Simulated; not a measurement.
A geometry of AlFe away from equilibrium: step 13 of the relaxation of a generated trial cell of AlFe in the AFLOW prototype AB_oP8_62_c_c (B29, as in SnS). These are PBE (plane waves to 420 eV, PAW, scalar-relativistic) values and carry that method's errors. Γ-centred k-mesh 4×10×10 on the run's cell (coarser than for final values), Fermi–Dirac smearing 0.05 eV.

```xyz
8
Lattice="9.1404 0.0000 0.0000 0.0000 3.9081 0.0000 0.0000 0.0000 2.7374" Properties=species:S:1:pos:R:3:forces:R:3 pbc="T T T" free_energy=-20072.793 pressure_GPa=6.6
Al     5.4026     0.9770     1.3687   -0.0050    0.0000    0.0000
Al     0.8324     0.9770     0.0000   -0.0050    0.0000    0.0000
Al     3.7378     2.9311     1.3687    0.0050    0.0000    0.0000
Al     8.3080     2.9311     2.7374    0.0050    0.0000    0.0000
Fe     3.2178     0.9770     0.0000    0.0076    0.0000    0.0000
Fe     7.7880     0.9770     1.3687    0.0076    0.0000    0.0000
Fe     5.9226     2.9311     2.7374   -0.0076    0.0000    0.0000
Fe     1.3524     2.9311     1.3687   -0.0076    0.0000    0.0000
```

Positions in Å, forces in eV/Å, free energy of the cell in eV (comparable only within this code, potentials and settings). Largest force: 0.01 eV/Å, on Fe5, Fe6, Fe7, Fe8 (atoms numbered as listed); the geometry lies 0.05 eV/atom above the end of its relaxation.

Spin-polarised start, with parallel moments on Fe.

Spin state reached: ferromagnetic (net 0.82 μB/atom), from parallel starting moments; other spin orders were not run from this start.

The run could not lower the symmetry of its start; a shaken copy of this end point relaxes with PBE to Pm-3m (No. 221), 0.16 eV/atom lower.

The end of the path is a generated cell of AlFe: the first start was made by placing the elements on the sites of a structure type, and the end was not matched to a known phase here, so it may be hypothetical. Known forms of AlFe include space group No. 221.
